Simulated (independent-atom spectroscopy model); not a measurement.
X-ray reflectivity of TiSi₂ / Si

Simulated: specular X-ray reflectivity by Parratt recursion with Névot-Croce roughness and Henke factors; no beam divergence or background; θ is the grazing angle of incidence, not 2θ. Photon energy 8047.8 eV; layers from the top.

| layer | density (g/cm³) | thickness (nm) | roughness of its top (nm) |
| --- | --- | --- | --- |
| TiSi₂ | 3.47 | 3.29 | 0.7 |
| Si | 2.33 | substrate | 0.48 |

(θ (°), log₁₀ R): (0.100, -0.02), (0.150, -0.03), (0.200, -0.06), (0.250, -0.75), (0.300, -1.21), (0.350, -1.51), (0.400, -1.74), (0.450, -1.93), (0.500, -2.11), (0.550, -2.28), (0.600, -2.43), (0.650, -2.59), (0.700, -2.74), (0.750, -2.90), (0.800, -3.06), (0.850, -3.22), (0.900, -3.39), (0.950, -3.56), (1.000, -3.75), (1.050, -3.94), (1.100, -4.15), (1.150, -4.37), (1.200, -4.60), (1.250, -4.85), (1.300, -5.11), (1.350, -5.34), (1.400, -5.51), (1.450, -5.57), (1.500, -5.57), (1.550, -5.54), (1.600, -5.51), (1.650, -5.50), (1.700, -5.51), (1.750, -5.53), (1.800, -5.57), (1.850, -5.63), (1.900, -5.69), (1.950, -5.77), (2.000, -5.87), (2.050, -5.97), (2.100, -6.09), (2.150, -6.22), (2.200, -6.36), (2.250, -6.51), (2.300, -6.68), (2.350, -6.87), (2.400, -7.07), (2.450, -7.29), (2.500, -7.53), (2.550, -7.78), (2.600, -8.02), (2.650, -8.20), (2.700, -8.30), (2.750, -8.31), (2.800, -8.29), (2.850, -8.26), (2.900, -8.24), (2.950, -8.25), (3.000, -8.27), (3.050, -8.30)

The reflectivity stays below one half from 0.25° on. Away from its ends the grid shows 2 minima deeper than 0.02 in log₁₀ R, and log₁₀ R is -8.3 at 3.05°.
